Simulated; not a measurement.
Geometry optimisation: input, command and trajectory.

```yaml
crystal:
  lattice:
    - [3.2943157505, 0.0, 0.0]
    - [-1.6471578753, 2.852961128, 0.0]
    - [0.0, 0.0, 5.1254201906]
  atoms:
    - { symbol: Os, position: [0.3333333333, 0.6666666667, 0.245] }
    - { symbol: Os, position: [0.6666666667, 0.3333333333, 0.755] }
    - { symbol: O, position: [0.0, 0.0, 0.0] }
    - { symbol: O, position: [0.3333333333, 0.6666666667, 0.645] }
    - { symbol: O, position: [0.6666666667, 0.3333333333, 0.355] }
basis:
  ecutwfc: 420
kpoints:
  mp_grid: { grid: [6, 6, 4] }
hamiltonian:
  xc: pbe
scf:
  occupations: { method: gaussian, width: 0.1 }
  lower_state_search: "off"
output:
  forces: true
  stress: true
  eigenvalues: true
relax:
  adjacent_minimum: "off"
  f_tol: 0.04
  max_steps: 70
  cell: { stress_tol: 0.4 }
```

```bash
dft run input.yaml --threads 1 --pin off --max-ram 2560MiB --backend cpu --events-out ev --progress --plain --runs-dir out
```

Method: DFT PBE, scalar-relativistic, plane waves, PAW.

Of 19 frames 10 are shown, positions in Å and forces in eV/Å; the SCF threshold varies from step to step. Steps run on the plane waves of an earlier cell, with a Pulay correction in the pressure. The basis is chosen afresh for the last frame, the zero of the energies, and at times for earlier ones too; energy and pressure step there, also at an unchanged geometry. Here that happened at steps 8 (-20 meV/atom, 2.5 GPa), 12 (-7 meV/atom, 0.4 GPa), 16 (-3 meV/atom, 0.1 GPa); the frames before carry an error of that size. The end is built of layers, and without a dispersion correction their distances are poorly fixed.

```xyz
5
Lattice="3.2943 0.0000 0.0000 -1.6472 2.8530 0.0000 0.0000 0.0000 5.1254" Properties=species:S:1:pos:R:3:forces:R:3 pbc="T T T" step=1 free_energy_over_end_meV_per_atom=354.22 pressure_GPa=38.01
Os    0.0000    1.9020    1.2557    0.0000    0.0000   -4.8834
Os    1.6472    0.9510    3.8697    0.0000    0.0000    4.8834
O     0.0000    0.0000    0.0000    0.0000    0.0000    0.0000
O     0.0000    1.9020    3.3059    0.0000    0.0000   -0.0492
O     1.6472    0.9510    1.8195    0.0000    0.0000    0.0492
5
Lattice="3.3481 0.0000 0.0000 -1.6741 2.8996 0.0000 0.0000 0.0000 5.3609" Properties=species:S:1:pos:R:3:forces:R:3 pbc="T T T" step=3 free_energy_over_end_meV_per_atom=92.64 pressure_GPa=-0.90
Os    0.0000    1.9331    1.1466    0.0000    0.0000   -0.5142
Os    1.6741    0.9665    4.2143    0.0000    0.0000    0.5142
O     0.0000    0.0000    0.0000    0.0000    0.0000    0.0000
O     0.0000    1.9331    3.4531    0.0000    0.0000    0.9046
O     1.6741    0.9665    1.9077    0.0000    0.0000   -0.9046
5
Lattice="3.2707 0.0000 0.0000 -1.6353 2.8325 0.0000 0.0000 0.0000 5.6898" Properties=species:S:1:pos:R:3:forces:R:3 pbc="T T T" step=5 free_energy_over_end_meV_per_atom=44.62 pressure_GPa=3.19
Os    0.0000    1.8883    1.1627    0.0000    0.0000   -0.5533
Os    1.6353    0.9442    4.5271    0.0000    0.0000    0.5533
O     0.0000    0.0000    0.0000    0.0000    0.0000    0.0000
O     0.0000    1.8883    3.8077    0.0000    0.0000   -0.4369
O     1.6353    0.9442    1.8821    0.0000    0.0000    0.4369
5
Lattice="3.2717 0.0000 0.0000 -1.6358 2.8334 0.0000 0.0000 0.0000 5.7630" Properties=species:S:1:pos:R:3:forces:R:3 pbc="T T T" step=7 free_energy_over_end_meV_per_atom=40.68 pressure_GPa=-0.17
Os    0.0000    1.8889    1.1524    0.0000    0.0000   -0.0213
Os    1.6358    0.9445    4.6106    0.0000    0.0000    0.0213
O     0.0000    0.0000    0.0000    0.0000    0.0000    0.0000
O     0.0000    1.8889    3.8571    0.0000    0.0000    0.0327
O     1.6358    0.9445    1.9059    0.0000    0.0000   -0.0327
5
Lattice="3.2587 0.0000 0.0000 -1.6293 2.8221 0.0000 0.0000 0.0000 5.9927" Properties=species:S:1:pos:R:3:forces:R:3 pbc="T T T" step=9 free_energy_over_end_meV_per_atom=11.50 pressure_GPa=1.47
Os    0.0000    1.8814    1.1588    0.0000    0.0000    0.0607
Os    1.6293    0.9407    4.8338    0.0000    0.0000   -0.0607
O     0.0000    0.0000    0.0000    0.0000    0.0000    0.0000
O     0.0000    1.8814    4.0780    0.0000    0.0000    0.0272
O     1.6293    0.9407    1.9146    0.0000    0.0000   -0.0272
5
Lattice="3.2550 0.0000 0.0000 -1.6275 2.8189 0.0000 0.0000 0.0000 6.2055" Properties=species:S:1:pos:R:3:forces:R:3 pbc="T T T" step=11 free_energy_over_end_meV_per_atom=10.85 pressure_GPa=0.27
Os    0.0000    1.8793    1.1664    0.0000    0.0000    0.0000
Os    1.6275    0.9396    5.0391    0.0000    0.0000    0.0000
O     0.0000    0.0000    0.0000    0.0000    0.0000    0.0000
O     0.0000    1.8793    4.2875    0.0000    0.0000   -0.0143
O     1.6275    0.9396    1.9180    0.0000    0.0000    0.0143
5
Lattice="3.2521 0.0000 0.0000 -1.6261 2.8164 0.0000 0.0000 0.0000 6.3285" Properties=species:S:1:pos:R:3:forces:R:3 pbc="T T T" step=13 free_energy_over_end_meV_per_atom=2.91 pressure_GPa=0.48
Os    0.0000    1.8776    1.1696    0.0000    0.0000   -0.0317
Os    1.6261    0.9388    5.1590    0.0000    0.0000    0.0317
O     0.0000    0.0000    0.0000    0.0000    0.0000    0.0000
O     0.0000    1.8776    4.4075    0.0000    0.0000   -0.0314
O     1.6261    0.9388    1.9210    0.0000    0.0000    0.0314
5
Lattice="3.2508 0.0000 0.0000 -1.6254 2.8152 0.0000 0.0000 0.0000 6.4622" Properties=species:S:1:pos:R:3:forces:R:3 pbc="T T T" step=15 free_energy_over_end_meV_per_atom=3.61 pressure_GPa=0.01
Os    0.0000    1.8768    1.1701    0.0000    0.0000    0.0038
Os    1.6254    0.9384    5.2921    0.0000    0.0000   -0.0038
O     0.0000    0.0000    0.0000    0.0000    0.0000    0.0000
O     0.0000    1.8768    4.5368    0.0000    0.0000    0.0068
O     1.6254    0.9384    1.9254    0.0000    0.0000   -0.0068
5
Lattice="3.2485 0.0000 0.0000 -1.6242 2.8133 0.0000 0.0000 0.0000 6.5629" Properties=species:S:1:pos:R:3:forces:R:3 pbc="T T T" step=17 free_energy_over_end_meV_per_atom=1.01 pressure_GPa=0.27
Os    0.0000    1.8755    1.1706    0.0000    0.0000   -0.0004
Os    1.6242    0.9377    5.3923    0.0000    0.0000    0.0004
O     0.0000    0.0000    0.0000    0.0000    0.0000    0.0000
O     0.0000    1.8755    4.6368    0.0000    0.0000   -0.0086
O     1.6242    0.9377    1.9261    0.0000    0.0000    0.0086
5
Lattice="3.2497 0.0000 0.0000 -1.6248 2.8143 0.0000 0.0000 0.0000 6.6260" Properties=species:S:1:pos:R:3:forces:R:3 pbc="T T T" step=19 free_energy_over_end_meV_per_atom=0.00 pressure_GPa=-0.04
Os    0.0000    1.8762    1.1709    0.0000    0.0000   -0.0059
Os    1.6248    0.9381    5.4551    0.0000    0.0000    0.0059
O     0.0000    0.0000    0.0000    0.0000    0.0000    0.0000
O     0.0000    1.8762    4.6995    0.0000    0.0000   -0.0009
O     1.6248    0.9381    1.9265    0.0000    0.0000    0.0009
```

The start puts this composition into another compound's structure type, which needn't suit it. At the end the space group is P-3m1 (tolerance 0.05 Å).

It took 43 s on 1 thread of Intel(R) Xeon(R) Processor @ 2.70GHz, on a shared host, peak memory 0.38 GiB.

The k mesh is coarse. Spin–orbit coupling is left out, which can shift energies with elements as heavy as these. Spin polarisation was left out, and a magnetic state may lie lower.